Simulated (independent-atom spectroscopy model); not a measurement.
## Photoelectron survey of Cs₂Pt₃Se₄

Material: Cs₂Pt₃Se₄, density 7.171 g/cm³ (from a DFT-relaxed cell). Simulated without chemical shifts from Dirac-Slater cross sections, dipole angular factors and TPP-2M paths; analyser transmission is flat. The TPP-2M gap parameter is set to 0, which shortens the paths if the solid is an insulator. Listed are full shells bound by more than 14 eV, with kinetic energy above 150 eV and area above 1 % of the strongest (a doublet is listed only if both partners pass the cuts on binding and kinetic energy, and then whole if its stronger partner passes 1 %); Auger lines and the 2s levels of N, O and F are left out, and shallow levels are bands in real solids.

Conditions: photon energy 1486.7 eV, 60° between source and analyser.

```tsv
binding energy (eV)	assignment	relative intensity
22.7	Cs 5s	1.3
51.7	Pt 5p3/2	10.9
54.6	Se 3d5/2	18.3
55.5	Se 3d3/2	12.6
65.3	Pt 5p1/2	4.6
71.2	Pt 4f7/2	86.3
74.5	Pt 4f5/2	67.8
77.5	Cs 4d5/2	21.1
79.8	Cs 4d3/2	14.6
101.7	Pt 5s	4.8
160.7	Se 3p3/2	39.4
161.3	Cs 4p3/2	17.0
166.5	Se 3p1/2	20.4
172.4	Cs 4p1/2	8.3
229.6	Se 3s	18.6
232.3	Cs 4s	6.9
314.6	Pt 4d5/2	100.0
331.6	Pt 4d3/2	67.6
519.4	Pt 4p3/2	44.9
609.1	Pt 4p1/2	15.5
725.4	Pt 4s	12.9
726.6	Cs 3d5/2	99.4
740.5	Cs 3d3/2	67.8
1003.0	Cs 3p3/2	36.4
1071.0	Cs 3p1/2	15.3
1211.0	Cs 3s	8.5
```

Q: How do the shares of the listed intensity compare with the atomic fractions?

A: Pt: 50.6 % of the intensity, 33.3 % of the atoms; Cs: 36.1 % of the intensity, 22.2 % of the atoms; Se: 13.3 % of the intensity, 44.4 % of the atoms. Subshell cross sections and mean free paths differ from peak to peak.
